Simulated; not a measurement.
ScPd (CsCl type, space group No. 221) at seven volumes, plane-wave PAW LDA, scaled uniformly. One row is withheld.

```tsv
V (Å³/atom)	P (GPa)
15.321	?
15.826	9.33
16.331	4.30
16.836	0.00
17.341	-3.69
17.847	-6.85
18.352	-9.55
```

Question: Fit the shown pressures and predict the withheld one.

Answer: P = (3/2)B₀(x^(7/2) − x^(5/2))[1 + (3/4)(B′ − 4)(x − 1)] with x = (V₀/V)^(2/3). Least squares on the six rows gives V₀ = 16.836 Å³/atom, B₀ = 133 GPa, B′ = 4.18. At V = 15.321, x = 1.0649 and P = 15.28 GPa. The run itself gave 15.22 GPa.

Space group Pm-3m (CsCl type). The first step of the workflow began from a Materials Project structure, measured or hypothetical; the Crystallography Open Database files this formula in space group No. 221, but the cells were not matched. Whether it is the stable phase at ambient conditions was not checked. Symmetry was held in the LDA relaxation; of distortions, only those at the zone centre were tested. The run is not spin-polarised.

Potentials: the later of the program's two PAW sets.
